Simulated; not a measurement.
Computed frozen-phonon scan: CaO (rock salt)

Relaxed CaO (rock salt):

```xyz
4
Lattice="0.0000 4.7078 4.7078 2.3539 0.0000 2.3539 2.3539 2.3539 0.0000" Properties=species:S:1:pos:R:3 pbc="T T T"
Ca     0.0000     0.0000     0.0000
Ca     2.3539     2.3539     4.7078
O      2.3539     2.3539     2.3539
O      2.3539     4.7078     4.7078
```

The atoms are displaced by Q × the pattern below (from a DFPT mode at L = (0.5, 0.0, 0.0), largest move 1; Q in Å), at fixed cell. (q is in reciprocal vectors of the primitive cell; the cell shown is doubled to hold the pattern.)

```
atom       x       y       z
----  ------  ------  ------
O3     0.577  -0.577  -0.577
O4    -0.577   0.577   0.577
```

Atoms not listed stay in place.

These are LDA (plane waves to 420 eV, PAW, scalar-relativistic) values and carry that method's errors. k mesh 6×12×12 (Γ-centred), Fermi-Dirac smearing 0.05 eV. Energies are smeared free energies. Compression counts positive. CaO was relaxed with its symmetry unable to fall. The relaxation of CaO began in Cmce and ended in this group. ΔE is measured from the undisplaced structure.

| Q (Å) | ΔE (meV/cell) | −dE/dQ from forces (eV/Å) | P (GPa) |
|---|---|---|---|
| -0.180 | 449 | 4.967 | 2.21 |
| -0.150 | 312 | 4.148 | 1.53 |
| -0.120 | 200 | 3.325 | 0.98 |
| -0.090 | 113 | 2.498 | 0.55 |
| -0.060 | 50 | 1.667 | 0.25 |
| -0.030 | 13 | 0.834 | 0.06 |
| 0.000 | 0 | 0.000 | 0.00 |
| 0.030 | 13 | -0.834 | 0.06 |
| 0.060 | 50 | -1.667 | 0.25 |
| 0.090 | 113 | -2.498 | 0.55 |
| 0.120 | 200 | -3.325 | 0.98 |
| 0.150 | 312 | -4.148 | 1.53 |
| 0.180 | 449 | -4.967 | 2.21 |

What the scan shows:

The energy at Q = 0.180 Å is 449 meV/cell. Space group of the distorted cell: R-3m (No. 166), lowered from Fm-3m. Symmetry of the curve: even: the same for both signs. Shape of the curve: a single well with its minimum at or next to zero displacement. Harmonic wavenumber from the curvature (finite differences): 486 cm⁻¹. Wavenumber by perturbation theory (DFPT, on another k mesh): 486 cm⁻¹.

(A displaced cell: forces are minus the slopes of the energy, force constants its curvatures, and phonons follow from these.)
